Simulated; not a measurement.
An unnamed-code run. Input:

Unnamed-code input:
```yaml
crystal:
  lattice:
    - [11.4567099863, 0.0, 0.0]
    - [0.0, 4.0238147298, 0.0]
    - [0.0, 0.0, 4.4523577788]
  atoms:
    - { symbol: Sn, position: [0.621775898, 0.25, 0.3703011593] }
    - { symbol: Sn, position: [0.378224102, 0.75, 0.6296988407] }
    - { symbol: Sn, position: [0.878224102, 0.75, 0.8703011593] }
    - { symbol: Sn, position: [0.121775898, 0.25, 0.1296988407] }
    - { symbol: S, position: [0.3498350538, 0.25, 0.022462614] }
    - { symbol: S, position: [0.6501649462, 0.75, 0.977537386] }
    - { symbol: S, position: [0.1501649462, 0.75, 0.522462614] }
    - { symbol: S, position: [0.8498350538, 0.25, 0.477537386] }
kpoints:
  mp_grid: { grid: [3, 7, 6] }
  band_path:
    path:
      - [[0.0, 0.0, 0.0], [0.5, 0.0, 0.0], [0.5, 0.5, 0.0], [0.0, 0.5, 0.0], [0.0, 0.0, 0.0], [0.0, 0.0, 0.5], [0.5, 0.0, 0.5], [0.5, 0.5, 0.5], [0.0, 0.5, 0.5], [0.0, 0.0, 0.5]]  # Γ-X-S-Y-Γ-Z-U-R-T-Z
      - [[0.5, 0.0, 0.0], [0.5, 0.0, 0.5]]  # X-U
      - [[0.0, 0.5, 0.0], [0.0, 0.5, 0.5]]  # Y-T
      - [[0.5, 0.5, 0.0], [0.5, 0.5, 0.5]]  # S-R
      - [VBM, CBM]
    npoints: 9
basis: { xc_grid: 2 }
hamiltonian:
  xc: pbe
  pseudopotentials: { paw: { folder: ./paw }, kind: paw }
scf:
  n_extra_bands: 16
  convergence: { dr2_threshold: 0.0000000001 }
  occupations: { method: fixed }
checkpoint: { write: static.run }
output:
  forces: true
  stress: true
  eigenvalues: true
  cutoff_correction: 700 eV
  dos:
    e_range: [-15.0, 12.0]
    de: 0.05
    nscf_kmesh: { grid: [4, 11, 10] }
    projected: { site_lists: { cell: [S, Sn] } }
```

Output (shortened):

```
Pseudopotentials: kind: paw
Pseudopotential: Sn, paw, valence charge 14
Pseudopotential: S, paw, valence charge 6
Functional definition: PBE
Crystal: 8 atoms, lattice volume = 205.252 Å³
Basis set: ecut = 420 eV, 4001 PW (Γ), exchange–correlation on 160×54×60 points (8 copies of the dense FFT grid, shifted against one another)
Bands: 56, of which v1, the nominal top of the filled ones, is band 40 counted from 1 (39 counted from 0)
Symmetry: 8 space group operations
Space group: Pnma (ITA 62), of the structure as read, at distance tolerance 5.9e-5 Å
k-points: 32 of 126
Initial density: superposition of atomic densities (chi_scale 0.1, normalization cell, long waves kept (reshape's long-wave potential 0.02 eV rms))
Initial wavefunctions: pseudopotential atomic-orbital guess
Eigensolver: davidson
Functional: x = pbe(κ = 0.804, μ = 0.2195149727645171), c = pbe(β = 0.06672455060314922)
SCF iter   1: F=—  HF=-27709.321536 eV  |F-HF|=—  |Δ(HF+E_count)|=         —  Δρ=2.34e-2  dr2=1.34e0  ethr=3.10e-3  ⟨swp⟩=5.0  Hψ=6236  notcnv=0  defer=391
all-band conjugate gradients solve this SCF's bands
preconditioner: auto → Resta (q_TF=auto, 2.332 Å⁻¹)
SCF iter   2: F=—  HF=-27709.058862 eV  |F-HF|=—  |Δ(HF+E_count)|=   2.63e-1  Δρ=1.18e-2  dr2=2.54e-1  ethr=1.68e-3  ⟨swp⟩=3.0  Hψ=3198  notcnv=0  defer=441
SCF iter   3: F=—  HF=-27709.054022 eV  |F-HF|=—  |Δ(HF+E_count)|=   4.84e-3  Δρ=3.24e-3  dr2=2.09e-2  ethr=3.17e-4  ⟨swp⟩=3.0  Hψ=2639  notcnv=0  defer=446
SCF iter   4: F=—  HF=-27709.058680 eV  |F-HF|=—  |Δ(HF+E_count)|=   4.66e-3  Δρ=6.08e-4  dr2=1.09e-3  ethr=2.62e-5  ⟨swp⟩=2.0  Hψ=1926  notcnv=0  defer=448
SCF iter   5: F=—  HF=-27709.059021 eV  |F-HF|=—  |Δ(HF+E_count)|=   3.41e-4  Δρ=2.38e-4  dr2=1.21e-4  ethr=1.36e-6  ⟨swp⟩=3.0  Hψ=2830  notcnv=0  defer=448
SCF iter   6: F=—  HF=-27709.059145 eV  |F-HF|=—  |Δ(HF+E_count)|=   1.23e-4  Δρ=6.35e-5  dr2=9.71e-6  ethr=1.52e-7  ⟨swp⟩=2.0  Hψ=2113  notcnv=0  defer=413
SCF iter   7: F=—  HF=-27709.059164 eV  |F-HF|=—  |Δ(HF+E_count)|=   1.97e-5  Δρ=1.01e-5  dr2=2.03e-7  ethr=1.21e-8  ⟨swp⟩=2.1  Hψ=2173  notcnv=0  defer=320
SCF iter   8: F=—  HF=-27709.059165 eV  |F-HF|=—  |Δ(HF+E_count)|=   1.00e-6  Δρ=2.94e-6  dr2=1.76e-8  ethr=2.54e-10  ⟨swp⟩=2.6  Hψ=3057  notcnv=0  defer=319
SCF iter  10: F=-27709.059165 eV  HF=-27709.059165 eV  |F-HF|=3.64e-11  |Δ(HF+E_count)|=  2.76e-10  Δρ=1.63e-7  dr2=4.09e-11  ethr=1.00e-12  ⟨swp⟩=18.0  Hψ=12796  notcnv=0
SCF 1 converged in 10 iterations: F = -27709.059165 eV  dr2 = 4.09e-11
NSCF: frozen V_eff on 64 k-points
NSCF: frozen V_eff on 64 k-points
NSCF: frozen V_eff on 64 k-points
NSCF: frozen V_eff on 64 k-points
NSCF: frozen V_eff on 33 k-points
NSCF: frozen V_eff on 24 k-points
NSCF: frozen V_eff on 49 k-points
NSCF: frozen V_eff on 25 k-points
NSCF: frozen V_eff on 27 k-points
NSCF: frozen V_eff on 28 k-points
NSCF: frozen V_eff on 10 k-points
NSCF: frozen V_eff on 28 k-points
NSCF: frozen V_eff on 18 k-points
NSCF: frozen V_eff on 20 k-points
NSCF: frozen V_eff on 7 k-points
NSCF: frozen V_eff on 122 k-points
NSCF: frozen V_eff on 108 k-points
SCF converged after 10 iterations
Free energy (F): -27709.059165 eV
Harris-Foulkes:  -27709.059165 eV  (|F-HF|=3.64e-11)
Internal energy: -27709.059165 eV  (E = F + TS)
E sigma→0 (E₀):  -27709.059165 eV
Estimated correction to a cutoff of 700 eV: -0.003773 eV
Fermi energy:    7.354211 eV
--- Per-component energies (eV) ---
  E_band       = -457.772220
  E_kinetic    = 1083.228120
  E_local      = -5164.815289  (includes V_loc(G=0)·N_el)
  E_nonlocal   = 718.370590
  E_hartree    = 2438.904270
  E_xc         = -856.488827
  E_vxc        = -647.461051  (∫ρ·V_xc dr)
  E_paw        = -19906.844701  (= ΣΔE_a)
  E_vpaw       = -1324.903934  (= ΣTr[D̂ρ^β])
  E_aug_tail   = 0.001177  (compensation charges beyond the density's cutoff)
  E_ewald      = -6021.414505
  E_smearing   =  0.000000  (= −TS)
  E_closure    = 0.000000  (closes the sum)
  Σ components = -27709.059165   (vs F -27709.059165, Δ=0.00e0)
  [band-id]    e_kinetic+e_local+e_nonlocal+2·e_hartree+e_vxc+e_vpaw+e_augmentation_tail = -457.771847   (vs E_band -457.772220, Δ=3.72e-4)
--- Forces (eV/Å), atoms counted from 1 ---
  atom   1  Sn    -0.00004103     0.00000000    -0.00024009
  atom   2  Sn     0.00004103     0.00000000     0.00024009
  atom   3  Sn     0.00004103     0.00000000    -0.00024009
  atom   4  Sn    -0.00004103     0.00000000     0.00024009
  atom   5  S      0.00009743     0.00000000    -0.00017318
  atom   6  S     -0.00009743     0.00000000     0.00017318
  atom   7  S     -0.00009743     0.00000000    -0.00017318
  atom   8  S      0.00009743     0.00000000     0.00017318
  max |Σ_I F_I| component: 0.00e0 eV/Å
--- Stress (GPa, compression-positive) ---
        0.001869       0.000000       0.000000
        0.000000      -0.002199       0.000000
        0.000000       0.000000      -0.004839
  P = ⅓ Tr σ = -0.0017 GPa (-0.017 kbar)
  The stress holds the Pulay correction. Without it, at fixed plane waves, as pw.x and ABINIT print it: P = -0.0151 GPa
  The stress includes an estimate of the error left by incomplete SCF convergence (largest component  0.0000 GPa; it does not cover the PAW one-centre terms).
--- Band table (eV; the first three rows and the last of 32) ---
  k-point 0: bands = ["-13.7366", "-13.7264", "-13.7197", "-13.7149", "-13.7108", "-13.7074", "-13.7062", "-13.7028", "-13.6943", "-13.6932", "-13.6855", "-13.6781", "-13.6759", "-13.6740", "-13.6575", "-13.6544", "-13.6469", "-13.6461", "-13.6431", "-13.6361", "-6.0115", "-5.7473", "-4.8477", "-4.4589", "0.4474", "1.3563", "2.2254", "2.8197", "2.9026", "4.0590", "4.2450", "4.3140", "4.4213", "4.5714", "5.2943", "5.4903", "5.7127", "6.3538", "6.7640", "7.0148", "8.5679", "10.4327", "10.4441", "10.4447", "10.8172", "11.2609", "11.4582", "12.3276", "12.4585", "12.7721", "12.9219", "13.5769", "13.6298", "14.0454", "14.4398", "14.8570"]
  k-point 1: bands = ["-13.7350", "-13.7255", "-13.7202", "-13.7151", "-13.7119", "-13.7080", "-13.7076", "-13.7035", "-13.6913", "-13.6902", "-13.6848", "-13.6775", "-13.6764", "-13.6740", "-13.6573", "-13.6537", "-13.6477", "-13.6454", "-13.6445", "-13.6368", "-5.8975", "-5.6408", "-4.8516", "-4.5009", "0.1243", "1.1486", "1.6831", "2.2920", "2.8891", "4.2995", "4.3905", "4.7018", "4.7624", "5.0184", "5.3545", "5.7326", "5.8575", "6.4490", "6.8151", "7.0095", "8.7284", "9.5833", "10.4501", "10.5173", "10.6453", "10.7090", "11.7253", "11.8431", "11.8580", "12.5626", "12.8633", "12.9840", "13.6545", "14.1396", "14.2979", "14.8471"]
  k-point 2: bands = ["-13.7309", "-13.7228", "-13.7220", "-13.7164", "-13.7137", "-13.7115", "-13.7079", "-13.7054", "-13.6843", "-13.6839", "-13.6829", "-13.6779", "-13.6771", "-13.6743", "-13.6561", "-13.6520", "-13.6498", "-13.6475", "-13.6434", "-13.6385", "-5.5907", "-5.3524", "-4.9366", "-4.6648", "-0.2653", "0.6007", "0.8680", "1.5610", "3.2656", "4.5745", "4.7766", "5.0445", "5.4172", "5.4342", "5.4898", "5.6952", "6.1666", "6.9278", "6.9538", "7.3470", "8.7175", "9.3551", "9.4082", "9.9520", "9.9785", "10.4442", "10.7141", "11.2085", "11.6603", "11.9223", "12.4503", "13.1726", "14.0621", "14.5696", "15.1282", "15.2171"]
  k-point 31: bands = ["-13.7345", "-13.7345", "-13.7312", "-13.7312", "-13.7024", "-13.7024", "-13.6989", "-13.6989", "-13.6854", "-13.6854", "-13.6815", "-13.6815", "-13.6686", "-13.6686", "-13.6624", "-13.6624", "-13.6408", "-13.6408", "-13.6365", "-13.6365", "-4.6963", "-4.6963", "-4.6356", "-4.6356", "0.7111", "0.7111", "0.9930", "0.9930", "2.9441", "2.9441", "3.3134", "3.3134", "3.8986", "3.8986", "4.2911", "4.2911", "5.6668", "5.6668", "6.1478", "6.1478", "10.0306", "10.0306", "10.5475", "10.5475", "11.7831", "11.7831", "11.8890", "11.8890", "13.4588", "13.4588", "13.6609", "13.6609", "13.9903", "13.9903", "14.9607", "14.9607"]
  band table: 56 of 56 bands, residual norms ≤ 1.0e-3 eV
```

Cost: roughly 5 core-minutes on shared cores.

The cell was relaxed with PBE under the symmetry of its start. A crystal of weakly bound layers computed without a dispersion correction: the cell and the soft elastic constants depend strongly on that. Spin–orbit coupling is left out wherever it is not named.

Potentials: the earlier of the program's two PAW sets.

The unnamed code is a plane-wave DFT program.
